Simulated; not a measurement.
Ge:
```cif
data_Ge136
_chemical_formula_sum 'Ge136'
_space_group_name_H-M_alt 'Fd-3m :1'
_space_group_IT_number 227
_space_group_name_Hall 'F 4d 2 3 -1d'
_cell_length_a 15.24527
_cell_length_b 15.24527
_cell_length_c 15.24527
_cell_angle_alpha 90.000
_cell_angle_beta 90.000
_cell_angle_gamma 90.000
loop_
_atom_site_label
_atom_site_type_symbol
_atom_site_symmetry_multiplicity
_atom_site_Wyckoff_symbol
_atom_site_fract_x
_atom_site_fract_y
_atom_site_fract_z
_atom_site_occupancy
Ge1 Ge 8 b 0.50000 0.50000 0.50000 1
Ge2 Ge 32 e 0.40803 0.40803 0.40803 1
Ge3 Ge 96 g 0.05752 0.05752 0.25462 1
```
(The calculation used a cell of 34 atoms; values per cell refer to that cell.)

Relaxed with PBEsol. The unnamed program at the PBEsol level (PAW) gives a gap of 0.73 eV.

**Question.** What gap does HSE06 give on the same cell (PAW)?

**Answer.** 1.43 eV, 0.70 eV more. The hybrid was solved on a coarser mesh and at special points; the gap given is the minimum over both.

| k | v1 PBEsol | c1 PBEsol | v1 HSE06 | c1 HSE06 |
|---|---|---|---|---|
| Γ | -0.12 | 1.16 | ___ | ___ |
| X | -0.33 | 1.85 | ___ | ___ |
| L | 0.00 | 0.73 | 0.00 | 1.43 |
| W | -0.18 | 1.86 | ___ | ___ |
| K | -0.15 | 1.60 | ___ | ___ |

**Question.** Top valence (v1) and lowest conduction level (c1) in eV from each method's valence maximum (which need not be a listed point): supply the withheld HSE06 values.

**Answer.** 
- K, v1 HSE06: -0.16
- K, c1 HSE06: 2.32
- Γ, v1 HSE06: -0.12
- Γ, c1 HSE06: 1.89
- X, v1 HSE06: -0.33
- X, c1 HSE06: 2.60
- W, v1 HSE06: -0.19
- W, c1 HSE06: 2.56

Cost on shared cores: the PBEsol run (SCF on a 3×3×3 mesh, then bands and DOS) roughly 16 core-minutes, the HSE06 run (SCF on 2×2×2, then a few points) very roughly 50 core-minutes; the tasks are unlike.

The first step of the workflow began from a Materials Project structure, measured or hypothetical. Its sites differ from those of the usual phase in this space group: another stacking or structure type. Symmetry was held in the PBEsol relaxation; its stability against distortions is not shown here. Spin–orbit coupling is left out wherever it is not named.

Potentials: the earlier of the program's two PAW sets. The files were generated under PBE; for other functionals the program regenerates the frozen cores, and for LDA and PBEsol the local potential too.
